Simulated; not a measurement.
# Elastic anisotropy of layered solids

A short materials screen. In a layered crystal C₃₃ measures how stiffly the sheets hold together, C₄₄ how easily they slide, and C₁₁/C₃₃ how unlike sound travels along and across them.

graphite serves as the reference. Hexagonal and trigonal crystals, c along the stacking.

Data:

Computed with a plane-wave PAW program. C₁₁, C₃₃, C₄₄: PBE with a dispersion term, elastic tensor; density: PBE, relaxed cell. The D3 dispersion term is added in values of the rows CdI2, SiO2 (CdI2 type), PbI2, MgI2, HfS2, graphite.

Model: anisotropy = C₁₁/C₃₃; longitudinal speed in the plane = √(C₁₁/ρ); longitudinal speed along c = √(C₃₃/ρ); transverse speed along c = √(C₄₄/ρ).

| crystal | C₁₁ (GPa) | C₃₃ (GPa) | C₄₄ (GPa) | density (g/cm³) | C₁₁/C₃₃ | in-plane speed (km/s) | cross-plane speed (km/s) | shear speed along c (km/s) |
|---|---|---|---|---|---|---|---|---|
| CdI2 (CdI2 type) | 42.0 | 21.3 | 5.51 | 5.72 | 2.0 | 2.7 | 1.9 | 0.98 |
| SiO2 (CdI2 type) | 495 | 41.0 | 6.25 | 3.47 | 12 | 11.9 | 3.4 | 1.34 |
| PbI2 (CdI2 type) | 26.8 | 18.2 | 7.08 | 6.10 | 1.5 | 2.1 | 1.7 | 1.08 |
| MgI2 (CdI2 type) | 49.2 | 22.0 | 5.77 | 4.59 | 2.2 | 3.3 | 2.2 | 1.12 |
| HfS2 (CdI2 type) | 144 | 43.1 | 12.0 | 6.20 | 3.3 | 4.8 | 2.6 | 1.39 |
| graphite, reference | 1040 | 30.4 | 3.46 | 2.24 | 34 | 21.5 | 3.7 | 1.24 |

Model phases, started by placing the elements on a structure type or from a typed cell, with no claim that they are known: SiO2 (CdI2 type). Runs started from generated or typed cells of the structure named: graphite. Spin–orbit coupling is left out unless named.

Worked example:

Arithmetic for CdI2:

1. anisotropy: 42.0/21.3 = 2.0
2. in-plane speed: √(42.0/5.72) = 2.7 km/s
3. cross-plane speed: √(21.3/5.72) = 1.9 km/s
4. shear speed along c: √(5.51/5.72) = 0.98 km/s

Result:

In order of anisotropy, highest first: graphite (34 ± 4.2), SiO2 (CdI2 type) (12 ± 1.5), HfS2 (3.3 ± 0.41), MgI2 (2.2 ± 0.27) ≈ CdI2 (2.0 ± 0.24), PbI2 (1.5 ± 0.18). The ± follows from allowances picked for this note (C₁₁ 5 %, C₃₃ 5 %, 10 % for the model), carried to first order and added in quadrature; ≈ joins neighbours closer than their two ± added in quadrature.

The trade-off between high C₁₁ and low C₄₄ leaves these rows undominated: graphite (1040, 3.46). The reference is on the front.

The usual expectation is that C₄₄ rises with C₃₃ (both come from the same contacts between layers). These rows show no such trend (rank correlation 0.26 over 6 rows); without PbI2 it is 0.70.

Caveats:

C₃₃ and C₄₄ depend strongly on the dispersion correction. Where several phases of a formula are at hand, those over 0.1 eV/atom above the lowest were not drawn (by r²SCAN where it compared them, else by the largest value; a layered or molecular lowest phase counts only with a dispersion term); other phases could lie lower still. The rows are a sample and no shortlist: familiar crystals first, some related and some not, whatever their agreement with measurement; tables with many equal figures were not kept. Limits of the draw: C₄₄ over 0.3 GPa; no unfamiliar magnets, and cubic perovskites only if shown or known to be stable. As a rule kept out of such tables: 4f compounds, open-shell compounds run without a Hubbard term, cells found unstable in the tests at hand, cells close to a higher symmetry, and runs set to a pressure or over 12 % in volume from the crystal's fullest run.
